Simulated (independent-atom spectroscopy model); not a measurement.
# Simulated characterisation of HfRe₂

Density 17.782 g/cm³ (from a DFT-relaxed cell); formula mass 551 g/mol; mass fractions Hf 32.4 %, Re 67.6 %.

**Ion backscattering.** Simulated ion backscattering from a thin film (Rutherford cross sections with L'Ecuyer screening, mean atomic weights, no energy loss or resonances); ideal resolution, and atoms about as light as the ion give no peak.

Conditions: 0.2 MeV ¹H ions, scattering angle 170°.

```tsv
energy (keV)	assignment	relative intensity	kinematic factor	cross section (b/sr)
195.6	Hf	46.3	0.9778	158
195.8	Re	100.0	0.9788	171
```

**Neutron scattering length density.** Calculated from tabulated bound coherent scattering lengths (real part) and cross sections, with absorption scaled as 1/v; nuclear scattering only. The compound holds a resonant absorber, so the scattering length and the 1/v rule are uncertain.

Wavelength 1.54 Å.

```
Scattering length density                                : 5.09 × 10⁻⁶ Å⁻²
Critical q                                               : 0.0160 Å⁻¹
Absorption coefficient                                   : 4.72 cm⁻¹
Incoherent coefficient                                   : 0.0855 cm⁻¹
N × coherent cross section (no crystal structure)        : 0.560 cm⁻¹
1/e length, absorption and incoherent                    : 2.08 mm
X-ray scattering length density at Cu Kα (rₑNΣf₁, Henke) : 113 × 10⁻⁶ Å⁻²
```
